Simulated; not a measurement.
Te:
```xyz
3
Lattice="4.2409 0.0000 0.0000 -2.1205 3.6728 0.0000 0.0000 0.0000 34.0000" Properties=species:S:1:pos:R:3 pbc="T T F"
Te     2.1205     1.2243    15.1907
Te     0.0000     0.0000    17.0000
Te     0.0000     2.4485    18.8093
```
The layer is periodic in x and y and isolated along z.

Relaxed with PBE.

**Question.** All from plane-wave PAW PBE, unless another level is named. Give the electron affinity (Kohn–Sham).

**Answer.** 4.48 eV.

**Question.** What about the gap with spin–orbit coupling?

**Answer.** 0.37 eV.

**Question.** What about the hole effective mass without spin–orbit coupling, along x and along y, in the valley at fractional k = (−0.099, 0.198, 0), on a K–Γ line, 70 % of the way from K?

**Answer.** 0.77 along x, 0.55 along y (mₑ). They come from the band's curvature along x and y; this valley's principal axes are tilted from both.

Space group P-3m1 (α-tellurene (1T)-type). The layer was typed in or built on a layer type; whether it exists free-standing was not checked. The cell was relaxed with PBE under the symmetry of its start; its stability against distortions is not shown here. Scalar-relativistic: spin–orbit coupling is off unless named, which matters more the heavier the elements.

Potentials: the later of the program's two PAW sets.
